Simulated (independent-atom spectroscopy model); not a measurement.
## Al₂VNi₉: electron backscattering and penetration

Material: Al₂VNi₉, density 8.051 g/cm³ (from a DFT-relaxed cell). Monte Carlo simulation with 6000 electron tracks, free-atom Dirac elastic cross sections and the Joy-Luo stopping power; no straggling, secondaries or channelling.

Beam tilt 0° from the normal.

```
beam (keV)  backscatter coefficient  mean exit energy / beam energy  depth holding 99 % of tracks (nm)  median deposition depth (nm)  radius holding 90 % of exits (nm)
         3                     0.29                            0.68                                 53                            16                                 27
        20                     0.28                            0.67                               1100                           350                                640
        50                     0.27                            0.67                               5100                          1600                               3000
```

Run: 2.5 s of CPU time on 1 thread of Intel(R) Xeon(R) Processor @ 2.60GHz (shared host), peak memory 0.87 GiB.
